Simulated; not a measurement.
MgS:
```cif
data_MgS
_chemical_formula_sum 'Mg1 S1'
_space_group_name_H-M_alt 'P 1'
_space_group_IT_number 1
_cell_length_a 3.66426
_cell_length_b 3.66426
_cell_length_c 3.66426
_cell_angle_alpha 60.000
_cell_angle_beta 60.000
_cell_angle_gamma 60.000
loop_
_space_group_symop_operation_xyz
  'x, y, z'
loop_
_atom_site_label
_atom_site_type_symbol
_atom_site_fract_x
_atom_site_fract_y
_atom_site_fract_z
_atom_site_occupancy
Mg1 Mg 0.50000 0.50000 0.50000 1
S1 S 0.00000 0.00000 0.00000 1
```

Relaxed with PBEsol.

**Question.** Decompose the optical modes at the zone centre into irreducible representations, and say which are infrared and Raman allowed.

**Answer.** Point group m-3m: Γ_opt = T1u. Infrared: T1u. Raman: none.

**Question.** Assign frequencies (DFPT, plane-wave PAW PBEsol; without the LO–TO term).

**Answer.** T1u 243 cm⁻¹.

Space group Fm-3m (rock salt). The PBEsol relaxation kept the symmetry of its start; phonons on a q-mesh show no instability. The volume moved by -30 % from the start of the relaxation.

Potentials: the later of the program's two PAW sets.
